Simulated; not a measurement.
MgSe (wurtzite, space group No. 186), PBEsol (plane waves, PAW). The conduction-band minimum lies at Γ, with 1 equivalent valley. Second derivatives d²E/dk² of the lowest band at one valley (eV·Å²), along Cartesian directions:

| direction | d²E/dk² |
|---|---|
| [100] | 39.98 |
| [010] | 39.98 |
| [001] | 42.75 |
| [110] | 39.98 |
| [101] | 41.37 |
| [011] | 41.37 |

### Question
Find the principal effective masses, the density-of-states mass and the conductivity mass.

### Answer
Off-diagonal terms follow from H_xy = H[110] − (H_xx + H_yy)/2, and m*/mₑ = 7.620 eV·Å² over each eigenvalue: 0.18, 0.19, 0.19. One valley's DOS mass (m₁m₂m₃)^(1/3) = 0.19, conductivity mass 3/(Σ 1/mᵢ) = 0.19 mₑ.

### Question
What effective density of states Nc follows at 300 K for parabolic valleys?

### Answer
Nc = 2.509e19 × 1 × (0.19)^(3/2) ≈ 2.1e18 cm⁻³.

Space group P6_3mc (wurtzite). The first step of the workflow began from a Materials Project structure, measured or hypothetical; the Crystallography Open Database copy checked does not list it. COD files the formula under space group No. 225, so this cell is another polymorph or a model. Whether it is the stable phase at ambient conditions was not checked. The cell was relaxed with PBEsol under the symmetry of its start; its stability against distortions is not shown here. Spin–orbit coupling is left out wherever it is not named.

Potentials: the later of the program's two PAW sets.

Edges and masses are those of Kohn–Sham bands, whose gap is no quasiparticle gap.
